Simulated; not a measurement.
Starting cell, ZrN (rock salt):

```xyz
2
Lattice="0.0000 2.2932 2.2932 2.2932 0.0000 2.2932 2.2932 2.2932 0.0000" Properties=species:S:1:pos:R:3 pbc="T T T"
N      0.0000     0.0000     0.0000
Zr     2.2932     2.2932     2.2932
```

In each cell atom 1 (N, nearest neighbour Zr at 2.293 Å; its periodic images, 3.2 Å or more away, move with it) moves by s·(0.707, 0.707, 0.000) (along Cartesian [110]), the rest being held.

All values below come from r2SCAN (plane waves to 500 eV, PAW, scalar-relativistic). k mesh 14×14×14 (Γ-centred), Fermi-Dirac smearing 0.05 eV. Energies are smeared free energies. With partly filled bands, energies and forces of such displacements shift with the k mesh and the smearing. The PAW data are the program's earlier set. ZrN is run without spin polarisation. ZrN was relaxed with its symmetry unable to fall. ΔE is measured from the undisplaced structure.

The scan covers s from -0.230 to 0.230 Å in 11 points.

Task: Is this a single well or a double well?

Result: A single well with its minimum at or next to zero displacement.

Task: Is the energy the same for equal positive and negative displacements?

Result: Even: the same for both signs. With its periodic images moving along, the atom's site symmetry in this cell is m-3m.

Task: What is the force constant k = d²E/ds² of this move at s = 0?

Result: 10.6 eV/Å².

Task: With two atoms in the cell this is the zone-centre optical mode. What wavenumber follows?

Result: 486 cm⁻¹.

(For displaced atoms, the force is minus the slope of the energy, and its curvature is a force constant, which sets phonon frequencies.)
